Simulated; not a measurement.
A starting guess for Ge:

```yaml
crystal:
  lattice:
    - [3.92797, 0.00000, 0.00000]
    - [-1.96399, 3.40172, 0.00000]
    - [0.00000, 0.00000, 6.55132]
  atoms:
    - { symbol: Ge, position: [0.33333, 0.66667, 0.05995] }
    - { symbol: Ge, position: [0.66667, 0.33333, 0.55995] }
    - { symbol: Ge, position: [0.66667, 0.33333, 0.94005] }
    - { symbol: Ge, position: [0.33333, 0.66667, 0.44005] }
```

Problem. What pressure and largest force component does the unnamed program at the PBEsol level (PAW) find here?

Solution. 3.2 GPa and 0.54 eV/Å.

Problem. Cell and atoms are relaxed under the start's symmetry. What changes?

Solution. The volume grows by 4.3 % and the energy changes by -17 meV/atom; space group P6_3/mmc. Structure at the end of this first relaxation, on a coarse k-mesh:
```yaml
crystal:
  lattice:
    - [4.00104, 0.00000, 0.00000]
    - [-2.00052, 3.46501, 0.00000]
    - [0.00000, 0.00000, 6.58810]
  atoms:
    - { symbol: Ge, position: [0.33333, 0.66667, 0.06282] }
    - { symbol: Ge, position: [0.66667, 0.33333, 0.56282] }
    - { symbol: Ge, position: [0.66667, 0.33333, 0.93718] }
    - { symbol: Ge, position: [0.33333, 0.66667, 0.43718] }
```

The cell is a constructed one: a structure type filled with these elements; the Crystallography Open Database copy checked does not list it. It is not the phase usual at ambient conditions (space group No. 227). Symmetry was held in this PBEsol relaxation; whether a distortion lowers the energy is not shown.

Potentials: the later of the program's two PAW sets.
